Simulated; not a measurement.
ScB$_{2}$ (MoSi2 or CaC2 type, I4/mmm) under volume change, the unnamed program at the PBEsol level (PAW), shape and atoms relaxed at each volume.

```tsv
V (Å³/atom)	E − E(relaxed) (meV/atom)	P (GPa)
9.176	44.3	16.84
9.479	___	___
9.781	4.4	4.81
10.084	0.0	0.00
10.386	4.1	-4.22
10.689	15.5	-7.80
10.991	___	___
```

**Question.** Complete the blanks.

**Answer.** 
- 9.479, E − E(relaxed) (meV/atom): 18.7
- 9.479, P (GPa): 10.42
- 10.991, E − E(relaxed) (meV/atom): 33.2
- 10.991, P (GPa): -10.91

**Question.** What does a third-order Birch–Murnaghan fit give for V₀, B₀ and B′?

**Answer.** V₀ = 10.08 Å³/atom, B₀ = 149 GPa, B′ = 3.8.

A made-up cell: these elements were put on the sites of a structure type; neither database checked (COD, Materials Project) lists it. COD files the formula under space group No. 191. Whether it is the stable phase at ambient conditions was not checked. The cell was relaxed with PBEsol under the symmetry of its start. At this level the phase is dynamically unstable (imaginary phonons). No spin polarisation was allowed.

Potentials: the earlier of the program's two PAW sets. The files were generated under PBE; for other functionals the program regenerates the frozen cores, and for LDA and PBEsol the local potential too.
